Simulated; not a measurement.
BaHfO$_{3}$:
```yaml
crystal:
  lattice:
    - [4.15809, 0.00000, 0.00000]
    - [0.00000, 4.15809, 0.00000]
    - [0.00000, 0.00000, 4.15809]
  atoms:
    - { symbol: Ba, position: [0.00000, 0.00000, 0.00000] }
    - { symbol: Hf, position: [0.50000, 0.50000, 0.50000] }
    - { symbol: O, position: [0.00000, 0.50000, 0.50000] }
    - { symbol: O, position: [0.50000, 0.50000, 0.00000] }
    - { symbol: O, position: [0.50000, 0.00000, 0.50000] }
```

Relaxed with PBEsol. Special points in fractions of this cell's reciprocal vectors: Γ (0.000, 0.000, 0.000); X (0.000, 0.500, 0.000); M (0.500, 0.500, 0.000); R (0.500, 0.500, 0.500).

Question: List the band energies nearest the valence-band maximum at these points for DFT-PBEsol with PAW potentials.

Answer: In eV from the valence-band maximum; about four levels below and three above (degenerate sets whole), none deeper than 8.9 eV; points with the same levels are listed once.

| k | below | above |
|---|---|---|
| Γ | -0.98 -0.98 -0.98 -0.08 -0.08 -0.08 | 3.59 3.59 3.59 |
| X | -1.75 -1.75 -1.67 -0.39 -0.39 | 4.06 6.41 6.41 |
| M | -0.91 -0.87 -0.87 -0.05 | 6.34 6.34 6.70 |
| R | -2.49 -2.49 -2.49 0.00 0.00 0.00 | 6.11 6.11 6.11 |

Space group Pm-3m (cubic perovskite). The cell was relaxed with PBEsol under the symmetry of its start. The run is not spin-polarised. Spin–orbit coupling is left out wherever it is not named.

Potentials: the earlier of the program's two PAW sets. The files were generated under PBE; for other functionals the program regenerates the frozen cores, and for LDA and PBEsol the local potential too.
